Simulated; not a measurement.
Input:

TiO₂:
```cif
data_O8Ti4
_chemical_formula_sum 'Ti4 O8'
_space_group_name_H-M_alt 'P 1'
_space_group_IT_number 1
_cell_length_a 4.57918
_cell_length_b 5.57352
_cell_length_c 4.92335
_cell_angle_alpha 90.000
_cell_angle_beta 90.000
_cell_angle_gamma 90.000
loop_
_space_group_symop_operation_xyz
  'x, y, z'
loop_
_atom_site_label
_atom_site_type_symbol
_atom_site_fract_x
_atom_site_fract_y
_atom_site_fract_z
_atom_site_occupancy
Ti1 Ti 0.50000 0.67743 0.75000 1
Ti2 Ti 0.50000 0.32257 0.25000 1
Ti3 Ti 0.00000 0.82257 0.25000 1
Ti4 Ti 0.00000 0.17743 0.75000 1
O1 O 0.72888 0.61951 0.08096 1
O2 O 0.27112 0.38049 0.91904 1
O3 O 0.77112 0.88049 0.58096 1
O4 O 0.22888 0.11951 0.41904 1
O5 O 0.22888 0.88049 0.91904 1
O6 O 0.77112 0.11951 0.08096 1
O7 O 0.27112 0.61951 0.41904 1
O8 O 0.72888 0.38049 0.58096 1
```

This is the PBE-relaxed structure.

Task: All from plane-wave PAW PBE, unless another level is named. Predict the band gap.

Result: 2.62 eV (indirect).

Task: And the smallest direct gap on the standard path?

Result: 2.67 eV.

Task: Predict the formation energy from the elements (no fitted shifts).

Result: -3.00 eV/atom.

Task: And the weight of the conduction-edge state by species (Voronoi cells)?

Result: Ti 80 %, O 20 %.

Task: Predict the valence-band maximum.

Result: at Γ.

Task: And the weight of the valence-edge state by species (Voronoi cells)?

Result: O 96 %, Ti 4 %.

Space group Pbcn. This is a known high-pressure phase of the composition, computed here at zero pressure and temperature. Symmetry was held in the PBE relaxation; whether a distortion lowers the energy is not shown. No spin polarisation was allowed. The references are the lowest solids computed at this level, not always the standard phases (solids in place of the gases).

Potentials: the later of the program's two PAW sets.
